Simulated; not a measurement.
Cu₃Pt (Cu3Au type), relaxed with r²SCAN (plane waves, PAW): a = b = c = 3.6847 Å, α = β = γ = 90.00°.

* **ΔH_f (eV/atom)**: -0.16

Task: The same phase is relaxed and computed with PBEsol in the same code. What are the cell and these values now?

Result: a = b = c = 3.667 Å, α = β = γ = 90.00°.

- ΔH_f (eV/atom) = -0.13

Standing as an ambient phase not checked: Cu3Pt, Cu3Au type. All cells were relaxed under the symmetry of their starts (and spin orders); stability against distortions was not tested throughout. Rows with no word on spin ran without spin polarisation. Spin–orbit coupling is left out wherever it is not named.

Potentials: the later of the program's two PAW sets.

The program is a plane-wave DFT code.

Formation energies count from the lowest solids of the elements computed at the same level, not from gases.
